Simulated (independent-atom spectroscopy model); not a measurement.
# Electron backscattering and penetration of SmAl₅

Material: SmAl₅, density 4.127 g/cm³ (from a DFT-relaxed cell). Monte Carlo simulation with 6000 electron tracks, free-atom Dirac elastic cross sections and the Joy-Luo stopping power; no straggling, secondaries or channelling.

Beam tilt 45° from the normal.

| beam (keV) | backscatter coefficient | mean exit energy / beam energy | depth holding 99 % of tracks (nm) | median deposition depth (nm) | radius holding 90 % of exits (nm) |
| --- | --- | --- | --- | --- | --- |
| 3 | 0.39 | 0.70 | 100 | 28 | 64 |
| 25 | 0.43 | 0.75 | 3000 | 860 | 1800 |
| 50 | 0.44 | 0.75 | 9800 | 2800 | 5900 |

Run: 2.2 s of CPU time on 1 thread of Intel(R) Xeon(R) Processor @ 2.60GHz (shared host), peak memory 0.87 GiB.
